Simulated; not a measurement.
Level: r2SCAN, collinear spin; 500 eV; 5×5×5 Γ-centred mesh; gaussian occupations (width 0.0317 eV); the program, fixed geometry.

Computed maps in the lattice plane spanned by b (left to right, 5.73 Å, 17 points from zero) and c (bottom to top, 5.73 Å, 17 points from zero), 60° apart, at height 0.250 along a. The fields are smooth PAW ones with compensation charges, not the true ones near nuclei.

Valence density. Digits on a logarithmic scale: 0 up to 0.03 e/Å³, each further digit a factor of 1.6, 9 from 1.3 e/Å³ up:
```
56665433345666566
67898642347998766
67999964347999975
56999985346999986
45799996435799996
43579997544579996
43346776444456775
44444444334434444
56776433334543333
57888753346765423
58989975347998643
57976897447999964
46885698646999985
45798788744799996
43578998743579986
43356787643356776
54444555544445665
```

Task: The cell is Ba₂ZnOsO₆. Which atoms lie within 0.2 Å of this plane, and where (fractions of b and c)?

Result: Ba at (0.25, 0.25), O at (0.76, 0.76), O at (0.76, 0.24), O at (0.24, 0.76). The whole cell:
```
Os Zn Ba O
1.0
     0.00000    4.05393    4.05393
     4.05393    0.00000    4.05393
     4.05393    4.05393    0.00000
Os Zn Ba O
1 1 2 6
Cartesian
  0.0000 0.0000 0.0000
  4.0539 4.0539 4.0539
  2.0270 2.0270 2.0270
  6.0809 6.0809 6.0809
  1.9339 4.0539 4.0539
  6.1739 4.0539 4.0539
  4.0539 1.9339 4.0539
  4.0539 6.1739 4.0539
  4.0539 4.0539 1.9339
  4.0539 4.0539 6.1739
```

Magnetic state (reached from a saved solution, and it need not be the lowest): Os1 up.

Origin: a known structure type with other elements, at an estimated volume, so it need not be a known compound.

The run behind this (10 atoms in its input) needed 62 s of wall time on 2 threads (processor not recorded). The program was a development build.
